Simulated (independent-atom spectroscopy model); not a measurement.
# Data sheet for LaScGe from an independent-atom model

Density 5.443 g/cm³ (from a DFT-relaxed cell); formula mass 256 g/mol; mass fractions La 54.2 %, Sc 17.5 %, Ge 28.3 %.

**Ion backscattering.** Calculated for a thin film: kinematic factor at the mean atomic weight, Rutherford cross section in the laboratory frame with L'Ecuyer screening, area = atoms × cross section. Energy loss, isotope splitting and nuclear resonances are left out, resolution is ideal, and atoms about as light as the ion give no peak.

Conditions: 0.3 MeV ¹H ions, scattering angle 165°.

| energy (keV) | assignment | relative intensity | kinematic factor | cross section (b/sr) |
| --- | --- | --- | --- | --- |
| 274.7 | Sc | 13.9 | 0.9157 | 6.50 |
| 284.1 | Ge | 32.1 | 0.9469 | 15.0 |
| 291.6 | La | 100.0 | 0.9719 | 46.7 |

**Neutron scattering length density.** Computed from tabulated neutron scattering lengths and cross sections; absorption goes as the wavelength, and magnetic scattering is left out.

Wavelength 2.5 Å.

```
Scattering length density                                : 3.65 × 10⁻⁶ Å⁻²
Critical q                                               : 0.0135 Å⁻¹
Absorption coefficient                                   : 0.687 cm⁻¹
Incoherent coefficient                                   : 0.0743 cm⁻¹
N × coherent cross section (no crystal structure)        : 0.459 cm⁻¹
1/e length, absorption and incoherent                    : 13.1 mm
X-ray scattering length density at Cu Kα (rₑNΣf₁, Henke) : 38.9 × 10⁻⁶ Å⁻²
```
